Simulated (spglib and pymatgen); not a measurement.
**GeMo$_{3}$: one structure**

```yaml
crystal:
  lattice:
    - [4.93996, 0.00000, 0.00000]
    - [0.00000, 4.93996, 0.00000]
    - [0.00000, 0.00000, 4.93996]
  atoms:
    - { symbol: Ge, position: [0.00000, 0.00000, 0.00000] }
    - { symbol: Ge, position: [0.50000, 0.50000, 0.50000] }
    - { symbol: Mo, position: [0.25000, 0.00000, 0.50000] }
    - { symbol: Mo, position: [0.75000, 0.00000, 0.50000] }
    - { symbol: Mo, position: [0.50000, 0.75000, 0.00000] }
    - { symbol: Mo, position: [0.50000, 0.25000, 0.00000] }
    - { symbol: Mo, position: [0.00000, 0.50000, 0.75000] }
    - { symbol: Mo, position: [0.00000, 0.50000, 0.25000] }
```

Question: Compute the reciprocal basis b1, b2, b3 (a_i·b_j = 2π δ_ij).

Answer: rows in 1/Å:
```
1.2719  0.0000  0.0000
0.0000  1.2719  0.0000
0.0000  0.0000  1.2719
```

Zone volume 2.058 Å⁻³.

Question: How many irreducible k-points remain of a Γ-centred 6×6×6 mesh, with time reversal?

Answer: 20 of 216.

Coordinates from mp-494 of the Materials Project (computed, not measured). Worked out with spglib and pymatgen to 0.01 Å.
